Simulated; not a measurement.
## From the elastic tensor of Pt3Rh at 5 GPa (stress–strain coefficients) to moduli and sound speeds

These are results of DFT PBEsol, scalar-relativistic, plane waves, PAW, not measurements. Plane waves to 420 eV; Γ-centred k mesh 12×12×12; Fermi-Dirac smearing of 0.15 eV. No spin polarisation.

Symmetry: Pm-3m, No. 221, cubic system. Conventional cell: a = 3.866 Å, b = 3.866 Å, c = 3.866 Å, α = 90.00°, β = 90.00°, γ = 90.00°. Around Rh (site symmetry m-3m) lie 12 Pt at 2.73 Å. Pt (site symmetry 4/mmm) has 4 Rh at 2.73 Å and 8 Pt at 2.73 Å as nearest neighbours.

In a metal, frequencies and elastic constants depend on the k mesh and the smearing, soft modes and shear constants most. Spin–orbit coupling is left out, which can shift energies with elements as heavy as these. Other phases may be more stable at this pressure.

Relaxed-ion constants (GPa, on the Cartesian axes of the calculation):
```
418.0 257.5 257.5   0.0   0.0   0.0
257.5 418.0 257.5   0.0   0.0   0.0
257.5 257.5 418.0   0.0   0.0   0.0
  0.0   0.0   0.0 133.2   0.0   0.0
  0.0   0.0   0.0   0.0 133.2   0.0
  0.0   0.0   0.0   0.0   0.0 133.2
```

Density 19.775 g/cm³; 4 atoms in 57.79 Å³.

The values that follow are for a polycrystal of randomly turned grains, by Hill's mean where one number stands.

| Property | Result |
| --- | --- |
| Bulk modulus, Voigt / Reuss / Hill | 311.0 / 311.0 / 311.0 GPa |
| Shear modulus, Voigt / Reuss / Hill | 112.1 / 105.4 / 108.7 GPa |
| Young's modulus | 292 GPa |
| Poisson ratio | 0.343 |
| Pugh ratio B/G | 2.86 |
| Universal anisotropy index | 0.31 |
| Longitudinal and transverse sound speeds | 4802 and 2345 m/s |
| Debye temperature from the mean sound speed | 322 K |

Whether Pt3Rh exists in this form wasn't checked.

Cost: 1 run of about 2 core-minutes, on Intel Xeon Platinum 8375C (Ice Lake) (shared hosts).